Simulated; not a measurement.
The relaxed structure here is a generated cell of Rh: the first start was made by placing the elements on the sites of a structure type, and the end was not matched to a known phase here, so it may be hypothetical. Known forms of Rh include space group No. 225.

One stationary structure of Rh. The numbers are results of r2SCAN (plane waves to 500 eV, PAW, scalar-relativistic), not measurements.

```cif
data_Rh2
_chemical_formula_sum 'Rh2'
_space_group_name_H-M_alt 'P 1'
_space_group_IT_number 1
_cell_length_a 2.70208
_cell_length_b 2.70208
_cell_length_c 4.35482
_cell_angle_alpha 90.000
_cell_angle_beta 90.000
_cell_angle_gamma 120.000
loop_
_space_group_symop_operation_xyz
  'x, y, z'
loop_
_atom_site_label
_atom_site_type_symbol
_atom_site_fract_x
_atom_site_fract_y
_atom_site_fract_z
_atom_site_occupancy
Rh1 Rh 0.33333 0.66667 0.75000 1
Rh2 Rh 0.66667 0.33333 0.25000 1
```

### Question
Find the space group and the Wyckoff positions (tolerance 0.01 Å).

### Answer
Space group P6₃/mmc (No. 194); a = 2.702 Å, b = 2.702 Å, c = 4.355 Å, α = 90.00°, β = 90.00°, γ = 120.00°

```
atom  site  symmetry       x       y       z
----  ----  --------  ------  ------  ------
Rh      2d      -6m2  0.6667  0.3333  0.2500
```

This is the hcp (Mg type).

### Question
Give the shortest distances between elements (the closest pairs, up to four, under 3.6 Å).

### Answer
Rh–Rh 2.68 Å.

| Item | Value |
|---|---|
| Volume per atom | 13.77 Å³ |
| Density | 12.41 g/cm³ |
| Band gap | zero (metallic) |
| Density of states at the Fermi level | about 1.6 states/eV/atom (0.05 eV Fermi–Dirac broadening, 20×20×11 k-mesh) |

No spin polarisation in the result.

The run could not lose the symmetry of its start, so the end can be a saddle point.

It was reached from a disturbed copy of a I4/mmm (No. 139) cell (AFLOW prototype A_tI2_139_a (A_a)), against which it lies -0.17 eV/atom.
